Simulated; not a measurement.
Consider the following.

Ge (diamond, space group No. 227), a = 5.6834 Å, b = 5.6834 Å, c = 5.6834 Å, α = 90.00°, β = 90.00°, γ = 90.00°; the cell used has 2 atoms.

This is the HSE06-relaxed structure.

### Question
All from HSE06 in a plane-wave PAW code, unless another level is named. Give the band gap.

### Answer
0.73 eV (direct).

### Question
Predict the valence-band maximum.

### Answer
at Γ.

Space group Fd-3m (diamond). The HSE06 relaxation kept the symmetry of its start. The hybrid was solved on a coarse mesh, the path and, where they were found, the r²SCAN edge points; its band edges are the extreme levels among these. Spin–orbit coupling is left out wherever it is not named.

Potentials: the later of the program's two PAW sets.
